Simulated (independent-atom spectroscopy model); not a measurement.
HBr: X-ray fluorescence

Material: HBr, density 2.813 g/cm³ (from a cell in the Crystallography Open Database). Calculated with the Sherman equation for a thick sample under monochromatic light: primary fluorescence only, ideal detector. Only a fixed set of main lines is modelled (Kα, Kβ; from Sc Lℓ, Lη, Lα, Lβ1-4,6,15, Lγ1-3; from Gd Mα and Mβ, which are rough), and Siegbahn partners within 80 eV are merged at their weighted mean. Lines under 1 keV or 0.3 % are left out.

Input settings:

```yaml
task: "xrf"
elements: ["H", "Br"]
counts: [1, 1]
density: 2.813   # g/cm^3
photon_energy: 12.0   # keV
incidence_angle: 90   # deg
take_off_angle: 30   # deg
```

Conditions: 12 keV photons, incidence 90°, take-off 30° from the surface.

```tsv
energy (keV)	assignment	relative intensity	depth (μm)
1.293	Br Lℓ	3.1	1.3
1.339	Br Lη	1.4	1.4
1.481	Br Lα1,2	100.0	1.7
1.523	Br Lβ6	0.54	1.8
1.526	Br Lβ1	51.5	1.8
1.598	Br Lβ3,4	3.1	0.35
```

The depth is the 1/e sampling depth of each line in this geometry.

No peak is listed for H: its lines are not excited, lie outside the range or fall under the cut.
